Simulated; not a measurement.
SrHfO₃ in space group I4/mcm (No. 140; Sr on 4b, Hf on 4c, O on 8h, O on 4a) under volume change, DFT-PBEsol with PAW potentials, shape and atoms relaxed at each volume.

| V (Å³/atom) | E − E(relaxed) (meV/atom) | P (GPa) | gap on the k-mesh (eV) |
|---|---|---|---|
| 12.289 | … | … | … |
| 12.694 | … | … | … |
| 13.099 | 6.4 | 5.14 | 4.12 |
| 13.504 | 0.0 | 0.00 | 4.09 |
| 13.909 | 5.7 | -4.43 | 4.02 |
| 14.314 | 21.8 | -8.25 | 3.93 |
| 14.719 | 46.9 | -11.49 | 3.83 |

Question: Fill in the missing entries.

Answer: 
- 12.694, E − E(relaxed) (meV/atom): 26.7
- 12.694, P (GPa): 11.13
- 12.694, gap on the k-mesh (eV): 4.14
- 12.289, E − E(relaxed) (meV/atom): 63.5
- 12.289, P (GPa): 18.13
- 12.289, gap on the k-mesh (eV): 4.15

Question: What does a third-order Birch–Murnaghan fit give for V₀, B₀ and B′?

Answer: V₀ = 13.50 Å³/atom, B₀ = 159 GPa, B′ = 4.1.

Question: How does the gap respond to pressure near equilibrium?

Answer: dE_g/d ln V ≈ -1.8 eV, so dE_g/dP = −(dE_g/d ln V)/B₀ ≈ 11 meV/GPa (for the gap sampled on this mesh).

The first step of the workflow began from a Materials Project structure, measured or hypothetical; the Crystallography Open Database copy checked does not list it. COD files the formula under space group No. 62, 63, 221. Whether it is the stable phase at ambient conditions was not checked. Symmetry was held in the PBEsol relaxation; whether a distortion lowers the energy is not shown. The run is not spin-polarised. Spin–orbit coupling is left out wherever it is not named.

Potentials: the later of the program's two PAW sets.
